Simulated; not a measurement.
Sn in space group I4/mmm (No. 139; Sn on 8h) at seven volumes, PBEsol (plane waves, PAW), shape and atoms relaxed at each. One row is withheld.

| V (Å³/atom) | P (GPa) |
|---|---|
| 33.675 | 4.46 |
| 34.786 | 2.72 |
| 35.896 | 1.25 |
| 37.006 | 0.00 |
| 38.116 | ? |
| 39.226 | -1.92 |
| 40.336 | -2.66 |

Task: Fit the shown pressures and predict the withheld one.

Result: P = (3/2)B₀(x^(7/2) − x^(5/2))[1 + (3/4)(B′ − 4)(x − 1)] with x = (V₀/V)^(2/3). Least squares on the six rows gives V₀ = 37.013 Å³/atom, B₀ = 37.8 GPa, B′ = 4.68. At V = 38.116, x = 0.9806 and P = -1.04 GPa. The run itself gave -1.04 GPa.

This is a hypothetical structure, made by putting tin on the sites of a known structure type, not a known phase of tin. All values are static, without thermal motion. Symmetry was held in the PBEsol relaxation; its stability against distortions is not shown here. The volume moved by 38 % from the start of the relaxation. Spin–orbit coupling is left out wherever it is not named.

Potentials: the later of the program's two PAW sets.
